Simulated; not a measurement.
The relaxed structure here is a generated cell of NiSb: the first start was made by a random draw of sites in a space group, and the end was not matched to a known phase here, so it may be hypothetical.

A relaxed structure of NiSb. Level of theory: PBEsol (plane waves to 420 eV, PAW, scalar-relativistic).

```cif
data_Ni4Sb4
_chemical_formula_sum 'Ni4 Sb4'
_space_group_name_H-M_alt 'P 1'
_space_group_IT_number 1
_cell_length_a 7.48822
_cell_length_b 7.48822
_cell_length_c 5.23806
_cell_angle_alpha 90.000
_cell_angle_beta 90.000
_cell_angle_gamma 150.684
loop_
_space_group_symop_operation_xyz
  'x, y, z'
loop_
_atom_site_label
_atom_site_type_symbol
_atom_site_fract_x
_atom_site_fract_y
_atom_site_fract_z
_atom_site_occupancy
Ni1 Ni 0.00000 0.50000 0.74929 1
Ni2 Ni 0.50000 0.00000 0.24929 1
Ni3 Ni 0.50000 0.50000 0.86010 1
Ni4 Ni 0.50000 0.50000 0.36010 1
Sb1 Sb 0.88485 0.61841 0.11976 1
Sb2 Sb 0.11515 0.38159 0.11976 1
Sb3 Sb 0.38159 0.11515 0.61976 1
Sb4 Sb 0.61841 0.88485 0.61976 1
```

Find the space group and the Wyckoff positions (tolerance 0.01 Å).

Space group Ccc2 (No. 37); a = 3.790 Å, b = 14.489 Å, c = 5.238 Å, α = β = γ = 90.00°

```json
[
 {"atom": "Ni", "site": "4c", "symmetry": "..2", "x": "0.2500", "y": "0.2500", "z": "0.7493"},
 {"atom": "Ni", "site": "4b", "symmetry": "..2", "x": "0.0000", "y": "0.5000", "z": "0.3601"},
 {"atom": "Sb", "site": "8d", "symmetry": "1", "x": "0.2484", "y": "0.1332", "z": "0.1198"}
]
```

Give the shortest distances between elements (the closest pairs, up to four, under 3.6 Å).

Ni–Sb 2.49 Å; Ni–Ni 2.62 Å; Sb–Sb 3.23 Å.

```yaml
volume_per_atom: 17.98 Å³
band_gap: zero (metallic)
Density of states at the Fermi level: about 0.52 states/eV/atom (0.05 eV Fermi–Dirac broadening, 13×13×9 k-mesh)
magnetic_moment: zero (the starting moments vanished)
```

No spin polarisation in the result: the starting moments vanished. A magnetic state may lie lower.

The run could not lose the symmetry of its start: the end is stationary, and may be a saddle point rather than a minimum.
